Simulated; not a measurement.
SrGeP2O8 in space group C2/m (No. 12; Pearson symbol mS24) at seven volumes, the unnamed program at the LDA level (PAW), shape and atoms relaxed at each. One row is withheld.

```tsv
V (Å³/atom)	P (GPa)	gap on the k-mesh (eV)
10.665	8.81	5.04
11.017	?	?
11.369	2.49	4.82
11.720	0.00	4.66
12.072	-2.16	4.49
12.423	-4.08	4.32
12.775	-5.67	4.16
```

**Question.** Fit the shown pressures and predict the withheld one.

**Answer.** P = (3/2)B₀(x^(7/2) − x^(5/2))[1 + (3/4)(B′ − 4)(x − 1)] with x = (V₀/V)^(2/3). Least squares on the six rows gives V₀ = 11.719 Å³/atom, B₀ = 77.8 GPa, B′ = 3.89. At V = 11.017, x = 1.0420 and P = 5.42 GPa. The run itself gave 5.39 GPa.

**Question.** Do the same for the gap.

**Answer.** A parabola in y = ln(V/V₀) gives E_g = 4.66 + (-5.0)y + (-10)y² eV; at y = -0.0618 that is 4.93 eV. The run gave 4.93 eV.

The first step of the workflow began from a Materials Project structure, measured or hypothetical; the Crystallography Open Database files this formula in space group No. 12, but the cells were not matched. Whether it is the stable phase at ambient conditions was not checked. The cell was relaxed with LDA under the symmetry of its start; of distortions, only those at the zone centre were tested. Scalar-relativistic: spin–orbit coupling is off unless named, which matters more the heavier the elements.

Potentials: the later of the program's two PAW sets.
